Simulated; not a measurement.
From formation energies to a reaction energy: LaHfO

Theory: DFT PBE, scalar-relativistic, plane waves, PAW. All cells share a 420 eV cutoff and Γ-centred k meshes spaced at most about 0.3 Å⁻¹ (about 0.25 or finer for metals, 2π included). No spin polarisation.

The zero of energy is the elements' standard structures at the same level (O₂ as a molecule); no fitted shifts are applied.

These are static total energies at zero pressure. These runs have no spin–orbit coupling, which can matter for Hf.

A trial structure of LaHfO (reached from: GdClO type (P4/nmm); relaxed: space group P4/nmm (No. 129), a = 4.043 Å, c = 8.857 Å) has a formation energy of -1.537 eV/atom. At its composition the lowest mixture among the elements and 5 reference phases computed alike (others may be missing) consists of these:

| phase | source | ΔE_f (eV/atom) |
| --- | --- | --- |
| La (solid) | element | 0.000 |
| Hf (solid) | element | -0.001 |
| La2O3 (Ia-3) | COD | -3.419 |

The lowest database cell of Hf (-0.001) lies slightly below the reference, hence the non-zero entry.

Q: Write the balanced decomposition and find its energy per atom, per formula unit and per mole of formula units.

A: Balancing La, Hf and O gives 3 LaHfO → La + 3 Hf + La2O3. The left side holds 9 atoms, and the products take 1/9 (La), 3/9 (Hf) and 5/9 (La2O3) of them. The mixture therefore lies at 1/9 × (0.000) + 3/9 × (-0.001) + 5/9 × (-3.419) = -1.900 eV/atom. The reaction energy is -1.900 − (-1.537) = -0.363 eV/atom. Times 3 atoms that is -1.089 eV per LaHfO, and times 96.485 it is -105 kJ per mole of LaHfO. Decomposition is downhill, so the trial structure is unstable against this mixture.
